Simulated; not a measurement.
Hypothetical SrN (zinc blende, space group No. 216) at seven volumes, DFT-PBEsol without spin polarisation with PAW potentials, scaled uniformly. One row is withheld.

```
V (Å³/atom)  P (GPa)
-----------  -------
20.738          5.85
21.422          3.59
22.106             ?
22.789          0.00
23.473         -1.44
24.157         -2.67
24.840         -3.74
```

**Question.** Fit the shown pressures and predict the withheld one.

**Answer.** Third-order Birch–Murnaghan: P = (3/2)B₀(x^(7/2) − x^(5/2))[1 + (3/4)(B′ − 4)(x − 1)] with x = (V₀/V)^(2/3). Least squares on the six rows gives V₀ = 22.787 Å³/atom, B₀ = 51.44 GPa, B′ = 3.98. At V = 22.106, x = 1.0204 and P = 1.66 GPa. The run itself gave 1.66 GPa.

Space group F-43m (zinc blende). The start of the workflow was typed in or built on a structure type; neither database checked (COD, Materials Project) lists it. Its standing as an ambient phase is unchecked. Symmetry was held in the PBEsol relaxation. The cell has an odd number of electrons and a partly filled N 2p shell, so a ferromagnetic state, which was not tried, may lie lower. The computed C₁₁ − C₁₂ is slightly negative (−1.4 GPa), but shear constants of metals are sensitive to the k-mesh and smearing, so this does not settle whether the phase is mechanically stable. Its formation energy is positive at this level.

Potentials: the earlier of the program's two PAW sets. The files were generated under PBE; for other functionals the program regenerates the frozen cores, and for LDA and PBEsol the local potential too.
